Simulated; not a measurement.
Input file for the program:

Input:
```yaml
crystal:
  lattice:
    - [3.3122875111, 2.0118383871, 0.0]
    - [-3.3122875111, 2.0118383871, 0.0]
    - [-0.9042965883, 0.0, 6.4534812554]
  atoms:
    - { symbol: Nd, position: [0.7973359661, 0.2026640339, 0.7695874441] }
    - { symbol: Nd, position: [0.2026640339, 0.7973359661, 0.2304125559] }
    - { symbol: O, position: [0.8483201235, 0.1516798765, 0.1388861644] }
    - { symbol: O, position: [0.1516798765, 0.8483201235, 0.8611138356] }
    - { symbol: O, position: [0.5754615236, 0.4245384764, 0.425938235] }
    - { symbol: O, position: [0.4245384764, 0.5754615236, 0.574061765] }
kpoints:
  mp_grid: { grid: [8, 8, 5] }
hamiltonian:
  xc: r2scan
  pseudopotentials: { kind: paw }
magnetization: { spin_polarized: true }
scf:
  occupations: { method: gaussian, width: 0.02 }
relax:
  f_tol: 0.01
  max_steps: 60
  cell: { stress_tol: 0.015 }
output: { eigenvalues: true, populations: true }
```

Output (shortened):

```
Nd: projections on atomic orbitals take those of the free atom [Kr 4d10] 4f4 5s2 5p6 5d0 6s2, of charge +0.00 (hamiltonian.pseudopotentials.projection_atoms) …
Pseudopotential: Nd, paw, valence charge 14
Pseudopotential: O, paw, valence charge 6
Functional definition: r2SCAN
Crystal: 6 atoms, lattice volume = 86.009 Å³
Basis set: ecut = 500 eV, 2173 PW (Γ), exchange–correlation on 120×120×192 points (64 copies of the dense FFT grid, shifted against one another)
Bands: 42, of which v1, the nominal top of the filled ones, is band 26 counted from 1 (25 counted from 0)
Symmetry: 4 space group operations
Space group: C2/m (ITA 12), of the structure as read, at distance tolerance 4.4e-5 Å
k-points: 93 of 320
SCF iter   1: F=—  HF=-16966.198637 eV  |F-HF|=—  |Δ(HF+E_count)|=         —  Δρ=9.24e-2 (↑9.24e-2 ↓7.22e-2)  dr2=2.23e1  dr2_τ=1.27e-1  dr2_m=2.15e0  M=6.000 μB ∫|m|=7.023 μB  β_m=1.00  ethr=3.10e-3  ⟨swp⟩=5.5  Hψ=25457  notcnv=0
Mixer restart at iter 1: flushing history
preconditioner: auto → Kerker (q_TF=auto, 2.509 Å⁻¹)
spin=Collinear: Kerker preconditioning applied to the charge; magnetization (m = ρ↑ − ρ↓) channel mixes plain (no charge-response kernel on spin).
SCF iter   2: F=—  HF=-16967.980819 eV  |F-HF|=—  |Δ(HF+E_count)|=    1.78e0  Δρ=3.80e-2 (↑3.80e-2 ↓3.70e-2)  dr2=7.91e0  dr2_τ=3.28e-2  dr2_m=4.25e-2  M=6.000 μB ∫|m|=6.908 μB  β_m=1.00  ethr=3.10e-3  ⟨swp⟩=2.8  Hψ=16376  notcnv=0  defer=1452  κ⁻¹=1.0e0(r=1)
SCF iter   3: F=—  HF=-16970.755960 eV  |F-HF|=—  |Δ(HF+E_count)|=    2.78e0  Δρ=2.61e-2 (↑2.61e-2 ↓2.29e-2)  dr2=3.00e0  dr2_τ=8.71e-3  dr2_m=3.21e-2  M=6.000 μB ∫|m|=6.616 μB  β_m=1.00  ethr=3.10e-3  ⟨swp⟩=3.0  Hψ=14599  notcnv=0  defer=1427  κ⁻¹=8.4e-2(r=2)…
SCF iter   4: F=—  HF=-16972.560391 eV  |F-HF|=—  |Δ(HF+E_count)|=    1.80e0  Δρ=1.62e-2 (↑1.46e-2 ↓1.62e-2)  dr2=1.42e0  dr2_τ=6.08e-3  dr2_m=1.11e-2  M=6.000 μB ∫|m|=6.385 μB  β_m=1.00  ethr=3.10e-3  ⟨swp⟩=4.2  Hψ=15592  notcnv=0  defer=1420  κ⁻¹=1.8e-2(r=3)…
SCF iter   5: F=—  HF=-16972.775141 eV  |F-HF|=—  |Δ(HF+E_count)|=   2.15e-1  Δρ=8.75e-3 (↑7.69e-3 ↓8.75e-3)  dr2=5.10e-1  dr2_τ=2.24e-3  dr2_m=1.74e-3  M=6.000 μB ∫|m|=6.241 μB  β_m=1.00  ethr=2.73e-3  ⟨swp⟩=3.6  Hψ=13247  notcnv=0  defer=1470  κ⁻¹=8.4e-3(r=4)
SCF iter   6: F=—  HF=-16972.617224 eV  |F-HF|=—  |Δ(HF+E_count)|=   1.58e-1  Δρ=7.41e-3 (↑7.34e-3 ↓7.41e-3)  dr2=2.03e-1  dr2_τ=1.58e-3  dr2_m=4.83e-4  M=6.000 μB ∫|m|=6.197 μB  β_m=1.00  ethr=9.81e-4  ⟨swp⟩=3.1  Hψ=13466  notcnv=0  defer=1557  κ⁻¹=2.4e-3(r=5)
SCF iter   7: F=—  HF=-16973.605378 eV  |F-HF|=—  |Δ(HF+E_count)|=         —  Δρ=1.49e-2 (↑1.49e-2 ↓3.00e-3)  dr2=8.37e-2  dr2_τ=2.33e-3  dr2_m=4.35e-2  M=6.000 μB ∫|m|=6.224 μB  β_m=1.00  ethr=3.90e-4  ⟨swp⟩=3.2  Hψ=13880  notcnv=0  defer=1554
Mixer restart at iter 7: flushing history
SCF iter   8: F=—  HF=-16973.052166 eV  |F-HF|=—  |Δ(HF+E_count)|=   5.53e-1  Δρ=2.09e-3 (↑2.09e-3 ↓1.25e-3)  dr2=1.78e-2  dr2_τ=1.17e-4  dr2_m=8.39e-4  M=6.000 μB ∫|m|=6.226 μB  β_m=1.00  ethr=9.62e-5  ⟨swp⟩=3.6  Hψ=15760  notcnv=0  defer=1554
Mixer restart at iter 10: flushing history
Mixer restart at iter 17: flushing history
Mixer restart at iter 21: flushing history
Mixer restart at iter 24: flushing history
Mixer restart at iter 25: flushing history
Mixer restart at iter 26: flushing history
Mixer restart at iter 36: flushing history
Mixer restart at iter 40: flushing history
SCF iter  60: F=-16973.072630 eV  HF=-16973.072630 eV  |F-HF|=1.27e-7  |Δ(HF+E_count)|=   8.01e-7  Δρ=4.71e-6 (↑4.71e-6 ↓2.40e-6)  dr2=6.86e-9  dr2_τ=2.28e-10  dr2_m=2.41e-9  M=6.000 μB ∫|m|=6.208 μB  ethr=1.98e-11  ⟨swp⟩=4.6  Hψ=24308  notcnv=0
SCF 1 converged in 60 iterations: F = -16973.072630 eV  dr2 = 6.86e-9
relax step   1: F+E_penalty+E_count = -16973.07263017 eV  Δ(F+E_penalty+E_count) = +0.000e0 eV  max|allowed force component| = 5.934e-4 eV/Å  Δτ_max = 0.0000 Å  P = +0.002 GPa  Ω = 86.009 Å³  (60 SCF iters, dr2 threshold 1.00e-7 eV, accepted)
Crystal: 6 atoms, lattice volume = 86.009 Å³
Starting moments: …; this step starts from the density that it was given
iter 1 solved again at ethr=1.67e-8 eV; its pass at ethr=3.10e-3 eV (dr2=8.68e-6 eV) is discarded
SCF iter   1: F=—  HF=-16973.072630 eV  |F-HF|=—  |Δ(HF+E_count)|=         —  Δρ=7.48e-6 (↑7.48e-6 ↓2.55e-6)  dr2=3.12e-8  dr2_τ=1.62e-9  dr2_m=8.85e-9  M=6.000 μB ∫|m|=6.208 μB  β_m=1.00  ethr=1.67e-8  ⟨swp⟩=4.0  Hψ=53952  notcnv=0
preconditioner: auto → Resta (q_TF=auto, 2.509 Å⁻¹)
spin=Collinear: Resta preconditioning applied to the charge; magnetization (m = ρ↑ − ρ↓) channel mixes plain (no charge-response kernel on spin).
SCF iter   2: F=—  HF=-16973.072630 eV  |F-HF|=—  |Δ(HF+E_count)|=   2.12e-7  Δρ=5.33e-6 (↑5.33e-6 ↓2.29e-6)  dr2=1.23e-8  dr2_τ=1.24e-9  dr2_m=3.59e-9  M=6.000 μB ∫|m|=6.208 μB  β_m=1.00  ethr=6.00e-11  ⟨swp⟩=3.9  Hψ=16286  notcnv=0  κ⁻¹=1.0e0(r=1)
SCF iter   3: F=—  HF=-16973.072630 eV  |F-HF|=—  |Δ(HF+E_count)|=   4.96e-8  Δρ=4.40e-6 (↑4.40e-6 ↓2.18e-6)  dr2=8.11e-9  dr2_τ=2.94e-10  dr2_m=1.50e-9  M=6.000 μB ∫|m|=6.208 μB  β_m=1.00  ethr=2.37e-11  ⟨swp⟩=1.5  Hψ=9477  notcnv=0  κ⁻¹=4.7e-3(r=2)
SCF iter   4: F=—  HF=-16973.072630 eV  |F-HF|=—  |Δ(HF+E_count)|=   9.58e-8  Δρ=3.65e-6 (↑3.65e-6 ↓2.05e-6)  dr2=4.64e-9  dr2_τ=1.08e-10  dr2_m=5.55e-10  M=6.000 μB ∫|m|=6.208 μB  β_m=1.00  ethr=1.56e-11  ⟨swp⟩=2.0  Hψ=10057  notcnv=0  κ⁻¹=1.3e-3(r=3)
SCF iter   5: F=—  HF=-16973.072631 eV  |F-HF|=—  |Δ(HF+E_count)|=   2.67e-7  Δρ=3.31e-6 (↑3.31e-6 ↓1.67e-6)  dr2=3.67e-9  dr2_τ=1.53e-10  dr2_m=7.72e-10  M=6.000 μB ∫|m|=6.208 μB  β_m=1.00  ethr=8.91e-12  ⟨swp⟩=2.4  Hψ=12885  notcnv=0  κ⁻¹=2.0e-4(r=4)
SCF iter   6: F=—  HF=-16973.072631 eV  |F-HF|=—  |Δ(HF+E_count)|=   2.71e-7  Δρ=2.46e-6 (↑2.46e-6 ↓1.36e-6)  dr2=2.35e-9  dr2_τ=6.55e-11  dr2_m=2.67e-10  M=6.000 μB ∫|m|=6.208 μB  β_m=1.00  ethr=7.06e-12  ⟨swp⟩=2.0  Hψ=12528  notcnv=0  κ⁻¹=6.4e-5(r=5)
SCF iter   7: F=—  HF=-16973.072631 eV  |F-HF|=—  |Δ(HF+E_count)|=   2.55e-7  Δρ=1.63e-6 (↑1.63e-6 ↓9.50e-7)  dr2=8.69e-10  dr2_τ=2.47e-11  dr2_m=1.03e-10  M=6.000 μB ∫|m|=6.208 μB  β_m=1.00  ethr=4.52e-12  ⟨swp⟩=2.5  Hψ=13013  notcnv=0  κ⁻¹=3.0e-5(r=6)
SCF iter   8: F=—  HF=-16973.072631 eV  |F-HF|=—  |Δ(HF+E_count)|=   1.33e-7  Δρ=1.15e-6 (↑1.15e-6 ↓7.03e-7)  dr2=4.73e-10  dr2_τ=1.21e-11  dr2_m=4.95e-11  M=6.000 μB ∫|m|=6.208 μB  β_m=1.00  ethr=1.67e-12  ⟨swp⟩=2.6  Hψ=13567  notcnv=0  κ⁻¹=1.9e-5(r=7)
SCF iter  23: F=-16973.072632 eV  HF=-16973.072632 eV  |F-HF|=7.28e-12  |Δ(HF+E_count)|=  7.28e-11  Δρ=2.66e-8 (↑2.66e-8 ↓1.84e-8)  dr2=4.49e-13  dr2_τ=1.06e-14  dr2_m=2.04e-14  M=6.000 μB ∫|m|=6.208 μB  ethr=1.00e-12  ⟨swp⟩=5.1  Hψ=32568  notcnv=0
SCF 2 converged in 23 iterations: F = -16973.072632 eV  dr2 = 4.49e-13
relax step   2: F+E_penalty+E_count = -16973.07263159 eV  Δ(F+E_penalty+E_count) = -1.427e-6 eV  max|allowed force component| = 1.039e-3 eV/Å  Δτ_max = 0.0000 Å  P = +0.002 GPa  Ω = 86.009 Å³  stress off target by 8.12e-3 GPa  SCF on the basis re-selected at …
basis re-selected at this cell: Δ(F+E_penalty+E_count) = -1.427e-6 eV, ΔP =  0.000 GPa vs the last step
the relaxation is at rest under the 4 symmetry operations that the run kept from its start: a minimum is not shown …
the relaxation's final electronic state is not compared with the one that a single-point calculation of its input finds at the relaxed geometry …
SCF converged after 23 iterations
Stability not checked (another_mixer)
Magnetization: 6.0000 μB (29.0000 up, 23.0000 down)
Absolute magnetization: 6.2081 μB (∫|ρ↑−ρ↓|, with the PAW one-centre terms)
Spin contamination: 0.0121 ħ² per cell (⟨S²⟩ above its minimum at these occupations)
Per-site moments (μB) at R_I (Å): [(2.899188599520458, 0.9654038755541857), (2.8991885995204583, 0.965403875554186), (-0.031015901339553894, 0.965403875554186), (-0.031015901339553748, 0.9654038755541857), (-0.01439212620379304, 0.6117188034184879), …
Free energy (F): -16973.072632 eV
Harris-Foulkes:  -16973.072632 eV  (|F-HF|=7.28e-12)
Internal energy: -16973.072632 eV  (E = F + TS)
E sigma→0 (E₀):  -16973.072632 eV
Fermi energy:    12.026574 eV
--- Per-component energies (eV) ---
  E_band       = -8.420564
  E_kinetic    = 1429.491961
  E_local      = -2580.477576  (includes V_loc(G=0)·N_el)
  E_nonlocal   = 273.857135
  E_hartree    = 981.221716
  E_xc         = -735.857574
  E_vxc        = -973.439910  (∫ρ·V_xc dr)
  E_paw        = -12280.185705  (= ΣΔE_a)
  E_vpaw       = -176.213777  (= ΣTr[D̂ρ^β])
  E_aug_tail   = 0.004028  (compensation charges beyond the density's cutoff)
  E_vtau       = 55.914147  (kinetic-family band-sum trace: ∫τ·v_τ [+ j·A + Jᵃ·Aᵃ] dr)
  E_ewald      = -4061.280992
  E_core_change = 0.154374  (= ΣΔE_core)
  E_smearing   =  0.000000  (= −TS)
  E_closure    = 0.000000  (closes the sum)
  Σ components = -16973.072632   (vs F -16973.072632, Δ=0.00e0)
  [band-id]    e_kinetic+e_local+e_nonlocal+2·e_hartree+e_vxc+e_vpaw+e_augmentation_tail+e_vtau = -8.420559   (vs E_band -8.420564, Δ=5.29e-6)
--- Forces (eV/Å), atoms counted from 1 ---
  atom   1  Nd     0.00011306     0.00000000     0.00017269
  atom   2  Nd    -0.00011306     0.00000000    -0.00017269
  atom   3  O     -0.00016293     0.00000000    -0.00042645
  atom   4  O      0.00016293     0.00000000     0.00042645
  atom   5  O     -0.00041891     0.00000000     0.00103939
  atom   6  O      0.00041891     0.00000000    -0.00103939
  max |Σ_I F_I| component: 1.08e-19 eV/Å
--- Stress (GPa, compression-positive) ---
       -0.001576       0.000000       0.007153
        0.000000       0.003393       0.000000
        0.007178       0.000000       0.002817
  P = ⅓ Tr σ = 0.0015 GPa (0.015 kbar)
--- Band table (eV; the first three rows and the last of 186) ---
  k-point 0 ↑: bands = ["-26.2609", "-26.1551", "-12.1131", "-8.5768", "-7.0715", "-6.8399", "-6.7031", "-6.6820", "-6.6646", "-6.5686", "-5.2297", "-5.0946", "4.1740", "5.6366", "5.6452", "7.0308", "7.1484", "7.6752", "7.8742", "8.1318", "8.8647", "8.9337", …
  k-point 1 ↑: bands = ["-26.2537", "-26.1625", "-12.1043", "-8.6251", "-7.0382", "-6.8266", "-6.7659", "-6.6787", "-6.6046", "-6.5163", "-5.3952", "-4.9906", "4.1655", "5.6140", "5.6264", "7.1569", "7.2494", "7.6599", "7.8854", "8.0729", "8.8087", "8.8816", …
  k-point 2 ↑: bands = ["-26.2386", "-26.1780", "-12.0897", "-8.6984", "-6.9825", "-6.8057", "-6.7968", "-6.7096", "-6.5885", "-6.3702", "-5.5857", "-4.9202", "4.1543", "5.5696", "5.6027", "7.4179", "7.4829", "7.6765", "7.8248", "7.9171", "8.5761", "8.9113", …
  k-point 92 ↓: bands = ["-24.7147", "-24.6945", "-12.0205", "-8.7596", "-8.6311", "-6.8910", "-6.0524", "-5.9070", "-5.7029", "-4.6915", "-4.1553", "-3.7298", "4.3491", "5.4730", "5.6186", "7.5737", "7.9389", "8.0738", "8.6463", "8.9175", "9.1249", "9.7797", …
--- Relaxed structure (1 steps of the walk, 1 accepted, 1 SCFs on fresh bases) ---
  F+E_penalty+E_count = -16973.07263159 eV   max|allowed force component| = 1.039e-3 eV/Å   (the final SCF, on the basis selected at the relaxed cell)
  cell:  # Å, volume = 86.0093 Å³
    - [3.3122875111, 2.0118383871, 0.0]
    - [-3.3122875111, 2.0118383871, 0.0]
    - [-0.9042965883, 0.0, 6.4534812554]
  atoms:
    - { symbol: Nd, position: [0.7973359661, 0.20266403389999993, 0.7695874441] }
    - { symbol: Nd, position: [0.20266403389999993, 0.7973359660999999, 0.23041255589999998] }
    - { symbol: O, position: [0.8483201235, 0.15167987649999992, 0.1388861644] }
    - { symbol: O, position: [0.15167987649999995, 0.8483201235, 0.8611138355999999] }
    - { symbol: O, position: [0.5754615236, 0.42453847639999986, 0.425938235] }
    - { symbol: O, position: [0.4245384764, 0.5754615235999999, 0.5740617649999998] }
--- Löwdin populations: 6 sites ---
  site symbol       q [e]    m [muB]
     0     Nd     13.1139     3.0141
     1     Nd     13.1139     3.0141
     2      O      6.5116    -0.0295
     3      O      6.5116    -0.0295
     4      O      6.2994    -0.0127
     5      O      6.2994    -0.0127
  spilling = 0.002890 (of n_electrons = 52.000000)
```

Cost: very roughly 11 core-minutes on shared cores.

The workflow started from a Materials Project entry (that database holds measured and hypothetical structures alike); the Crystallography Open Database copy checked does not list it. Its standing as an ambient phase is unchecked. The cell was relaxed with r²SCAN under the symmetry of its start; its stability against distortions is not shown here. The run started spin-polarised, from site moments that are left out of the input above, and ended ferromagnetic, the only order run, not a proven ground state. The 4f shell is in the valence, and the state reached may lie above the lowest one. No Hubbard U is applied. Spin–orbit coupling is left out wherever it is not named.

Potentials: the later of the program's two PAW sets.

The program is a plane-wave DFT code.
